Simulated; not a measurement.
LaS:
```
CELL_PARAMETERS angstrom
      0.00000     2.94099     2.94099
      2.94099     0.00000     2.94099
      2.94099     2.94099     0.00000
ATOMIC_POSITIONS crystal
  La 0.00000 0.00000 0.00000
  S  0.50000 0.50000 0.50000
```

Relaxed with PBE. Special points in fractions of this cell's reciprocal vectors: Γ (0.000, 0.000, 0.000); X (0.500, 0.000, 0.500); U (0.625, 0.250, 0.625); K (0.375, 0.375, 0.750); L (0.500, 0.500, 0.500); W (0.500, 0.250, 0.750).

**Question.** List the band energies nearest the Fermi level at these points for PBE (plane waves, PAW).

**Answer.** In eV from the Fermi level; about four levels below and three above (degenerate sets whole), none deeper than 8.9 eV; points with the same levels are listed once.

| k | below | above |
|---|---|---|
| Γ | -3.28 -3.28 -3.28 | 0.20 0.20 0.20 |
| X | -3.72 -3.34 -3.34 -1.83 | 1.59 1.59 1.71 1.71 |
| U | -4.44 -4.03 -3.80 -0.49 | 1.37 1.49 1.66 |
| L | -5.73 -4.72 -4.72 | 1.06 1.41 1.41 |
| W | -4.71 -3.78 -3.78 | 0.44 0.44 1.65 1.65 |

Space group Fm-3m (rock salt). The workflow started from a Materials Project entry (that database holds measured and hypothetical structures alike); the Crystallography Open Database files this formula in space group No. 225, but the cells were not matched. Its standing as an ambient phase is unchecked. The PBE relaxation kept the symmetry of its start; whether a distortion lowers the energy is not shown. With an odd number of electrons in the cell and no spin polarisation, the count alone makes it a metal. Spin–orbit coupling is left out wherever it is not named.

Potentials: the earlier of the program's two PAW sets.
